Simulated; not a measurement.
C in space group P6_222 (No. 180; C on 3c) at seven volumes, DFT-r²SCAN with PAW potentials, shape and atoms relaxed at each. One row is withheld.

```
V (Å³/atom)  P (GPa)  gap on the k-mesh (eV)
-----------  -------  ----------------------
4.973          49.57                    2.05
5.137              ?                       ?
5.301          14.19                    2.18
5.464           0.00                    2.24
5.628         -12.27                    2.29
5.792         -22.88                    2.34
5.956         -32.04                    2.39
```

Fit the shown pressures and predict the withheld one.

P = (3/2)B₀(x^(7/2) − x^(5/2))[1 + (3/4)(B′ − 4)(x − 1)] with x = (V₀/V)^(2/3). Least squares on the six rows gives V₀ = 5.464 Å³/atom, B₀ = 439 GPa, B′ = 3.84. At V = 5.137, x = 1.0420 and P = 30.50 GPa. The run itself gave 30.60 GPa.

Do the same for the gap.

A parabola in y = ln(V/V₀) gives E_g = 2.24 + (1.9)y + (-1)y² eV; at y = -0.0617 that is 2.12 eV. The run gave 2.12 eV.

The start of the workflow was typed in or built on a structure type; neither database checked (COD, Materials Project) lists it. It is not the phase usual at ambient conditions (space group No. 194, 227). The r²SCAN relaxation kept the symmetry of its start; whether a distortion lowers the energy is not shown.

Potentials: the later of the program's two PAW sets.
